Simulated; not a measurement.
SrN₂ (MoSi2 or CaC2 type, I4/mmm) is relaxed with DFT-PBE with PAW potentials. What lattice parameters of the conventional cell result?

a = 3.844 Å, c = 6.289 Å.

Give the free coordinates with the occupied sites.

In one choice of origin and axes:

```json
[
 {"atom": "Sr", "site": "2a", "symmetry": "4/mmm", "x": "0.0000", "y": "0.0000", "z": "0.0000"},
 {"atom": "N", "site": "4e", "symmetry": "4mm", "x": "0.0000", "y": "0.0000", "z": "0.4006"}
]
```

Is it a metal or does it have a gap at this level?

No gap at this level.

The workflow started from a Materials Project entry (that database holds measured and hypothetical structures alike); the Crystallography Open Database copy checked does not list it. Whether it is the stable phase at ambient conditions was not checked. The PBE relaxation kept the symmetry of its start; whether a distortion lowers the energy is not shown. Scalar-relativistic: spin–orbit coupling is off unless named, which matters more the heavier the elements.

Potentials: the later of the program's two PAW sets.
